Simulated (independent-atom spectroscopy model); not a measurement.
**X-ray reflectivity of BaTiO₃ / Si**

Simulated: specular X-ray reflectivity by Parratt recursion with Névot-Croce roughness and Henke factors; no beam divergence or background; θ is the grazing angle of incidence, not 2θ. Photon energy 10000 eV; layers from the top.

| layer | density (g/cm³) | thickness (nm) | roughness of its top (nm) |
| --- | --- | --- | --- |
| BaTiO₃ | 5.71 | 3.8 | 0.89 |
| Si | 2.33 | substrate | 0.62 |

```
θ (°)  log₁₀ R
  0.1    -0.03
 0.15    -0.06
  0.2    -0.50
 0.25    -0.86
  0.3    -1.12
 0.35    -1.35
  0.4    -1.57
 0.45    -1.79
  0.5    -2.01
 0.55    -2.24
  0.6    -2.48
 0.65    -2.74
  0.7    -3.02
 0.75    -3.33
  0.8    -3.69
 0.85    -4.13
  0.9    -4.71
 0.95    -5.74
    1    -6.17
 1.05    -5.31
  1.1    -5.04
 1.15    -4.94
  1.2    -4.92
 1.25    -4.95
  1.3    -5.03
 1.35    -5.14
  1.4    -5.27
 1.45    -5.43
  1.5    -5.61
 1.55    -5.82
  1.6    -6.03
 1.65    -6.26
  1.7    -6.50
 1.75    -6.73
  1.8    -6.93
 1.85    -7.10
  1.9    -7.23
 1.95    -7.34
    2    -7.44
 2.05    -7.54
  2.1    -7.65
 2.15    -7.77
  2.2    -7.91
 2.25    -8.05
  2.3    -8.21
 2.35    -8.37
  2.4    -8.54
 2.45    -8.71
  2.5    -8.89
```

The reflectivity stays below one half from 0.2° on. Away from its ends the grid shows 1 minimum deeper than 0.02 in log₁₀ R, and log₁₀ R is -8.9 at 2.5°.
